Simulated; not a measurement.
# Is this La2Ir stable against decomposition?

Computed with DFT PBE, scalar-relativistic, plane waves, PAW. Settings: cutoff 420 eV, Γ-centred meshes spaced at most about 0.3 Å⁻¹, and about 0.25 Å⁻¹ or finer for metals (2π included), Gaussian smearing. No spin polarisation.

Formation energies are uncorrected and refer to the elements' standard structures at the same level.

All energies are static (0 K, no zero-point motion). For metals, differences of a few meV/atom aren't resolved. These runs have no spin–orbit coupling, which can matter for Ir.

The competitors are the elements and 7 reference phases of this chemical system (from databases or known types: La3Ir, La3Ir2, La5Ir2, La5Ir3, La7Ir3, LaIr2, LaIr5), relaxed at the same level; other known phases may be missing.

The candidate was reached from: FeI2 type (P-3m1).

```
CELL_PARAMETERS angstrom
4.26884 0.00000 0.00000
-2.13442 3.69692 0.00000
0.00000 0.00000 6.72108
ATOMIC_POSITIONS crystal
La 0.33333 0.66667 0.22127
La 0.66667 0.33333 0.77873
Ir 0.00000 0.00000 0.00000
```

Task: Where does it stand against these competitors?

Result: Not stable. Its formation energy is -0.594 eV/atom. The lowest competing mixture at this composition is this:

```tsv
phase	space group	source	share of atoms	ΔE_f (eV/atom)
La5Ir3	P4/ncc (No. 130)	Materials Project	0.4444	-0.648
La7Ir3	P6_3mc (No. 186)	Materials Project	0.5556	-0.569
```

The mixture lies at -0.604 eV/atom, and the candidate lies 10 meV/atom above it. The candidate matches no cell in the subsets of the Crystallography Open Database and the Materials Project at hand. That margin is within the range where metastable phases are often made. Checks: no imaginary mode on a 2×2×1 q mesh. It has the cadmium iodide type.
